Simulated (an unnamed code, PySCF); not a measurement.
A molecule has these computed properties:

```
Item                                                                                                                                                       Result
---------------------------------------------------------------------------------------------------------------------------------------------------  ------------
dipole moment (B3LYP/def2-TZVPD, PySCF; gas phase, geometry B3LYP-D3(BJ)/def2-TZVPD)                                                                       3.58 D
atomisation energy De (CCSD(T)/CBS(def2-TZVPPD,def2-QZVPPD), the unnamed code; geometry B3LYP-D3(BJ)/def2-TZVP (unnamed code). Frozen core, no spin-orbit coupling)  329.0 kJ/mol
dipole moment (CAM-B3LYP/def2-TZVPD, PySCF; gas phase, geometry B3LYP-D3(BJ)/def2-TZVPD)                                                                   3.63 D
mean static polarisability (PBE/def2-TZVPD, PySCF; gas phase, geometry B3LYP-D3(BJ)/def2-TZVPD)                                                        66.5 bohr³
mean static polarisability (B3LYP/def2-TZVPD, PySCF; gas phase, geometry B3LYP-D3(BJ)/def2-TZVPD)                                                      63.6 bohr³
mean static polarisability (CAM-B3LYP/def2-TZVPD, PySCF; gas phase, geometry B3LYP-D3(BJ)/def2-TZVPD)                                                  62.4 bohr³
dipole moment (PBE/def2-TZVPD, PySCF; gas phase, geometry B3LYP-D3(BJ)/def2-TZVPD)                                                                         3.37 D
```

Task: To which candidate do these values belong?
(A) CH4Mg (SMILES [CH3][MgH])
(B) AgCl (SMILES [Cl][Ag])
(C) ClMg (SMILES [Mg][Cl], multiplicity 2)
(D) Cl2Mg (SMILES [Cl][Mg][Cl])

Result: C, ClMg (SMILES [Mg][Cl], multiplicity 2). The others differ: CH4Mg (SMILES [CH3][MgH]) has dipole moment 0.44 D (B3LYP/def2-TZVPD, PySCF; gas phase, geometry PBE-D3(BJ)/def2-TZVP) and mean static polarisability 47.0 bohr³ (B3LYP/def2-TZVPD, PySCF; gas phase, geometry PBE-D3(BJ)/def2-TZVP); Cl2Mg (SMILES [Cl][Mg][Cl]) has dipole moment 0.00 D (PBE/def2-TZVPD, PySCF; gas phase, geometry ωB97X-D3(BJ)/def2-TZVP) and mean static polarisability 52.7 bohr³ (PBE/def2-TZVPD, PySCF; gas phase, geometry ωB97X-D3(BJ)/def2-TZVP); AgCl (SMILES [Cl][Ag]) has dipole moment 5.60 D (B3LYP/def2-TZVPD, PySCF) and mean static polarisability 42.8 bohr³ (B3LYP/def2-TZVPD, PySCF).

The unnamed code is a program for electronic structure.
